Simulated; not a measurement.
Q: SiNi2 in space group Pnma (No. 62; Si on 4c, Ni on 4c, Ni on 4c) is relaxed with LDA in a plane-wave PAW code. What lattice parameters of the conventional cell result?

A: a = 4.878 Å, b = 3.661 Å, c = 6.938 Å.

Q: Give the free coordinates with the occupied sites.

A: In one choice of origin and axes:

```json
[
 {"atom": "Si", "site": "4c", "symmetry": ".m.", "x": "0.2088", "y": "0.7500", "z": "0.1133"},
 {"atom": "Ni", "site": "4c", "symmetry": ".m.", "x": "0.4580", "y": "0.2500", "z": "0.2928"},
 {"atom": "Ni", "site": "4c", "symmetry": ".m.", "x": "0.1712", "y": "0.7500", "z": "0.4396"}
]
```

Q: Is it a metal or does it have a gap at this level?

A: No gap at this level.

The LDA relaxation kept the symmetry of its start; of distortions, only those at the zone centre were tested. No spin polarisation was allowed.

Potentials: the later of the program's two PAW sets.
